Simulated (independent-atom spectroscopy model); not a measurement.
Model calculation of the angle-resolved photoelectron peak ratio of a uniform film on a substrate, with effective attenuation lengths from TPP-2M inelastic mean free paths (nominal band gaps) corrected for elastic scattering by the single-scattering albedo, Dirac-Hartree-Slater cross sections, magic-angle geometry in the dipole approximation. Angles are from the surface normal. Film BN (2 g/cm³) on SiC (3.21 g/cm³), photon energy 1486.7 eV, peaks N 1s (film) and C 1s (substrate).

Attenuation lengths: 2.87 nm for the film peak in the film, 3.13 nm for the substrate peak in the film and 2.32 nm in the substrate.

Question: The model is R = R∞·[1 − exp(−d/(L_f cos θ))]/exp(−d/(L_s cos θ)), with L_f and L_s the lengths of the film and substrate peaks in the film, and R∞ = 2.256 the ratio of the two bulk signals. How thick is the film?

```
emission angle (°)  film/substrate ratio
                 0                 0.739
                10                 0.752
                20                 0.793
                30                 0.871
                40                  1.00
                45                  1.10
                50                  1.24
                55                  1.42
```

Answer: d = 0.83 nm. At normal emission 1 − exp(−d/L_f) = 0.251 and exp(−d/L_s) = 0.767, which gives R ≈ 0.739.
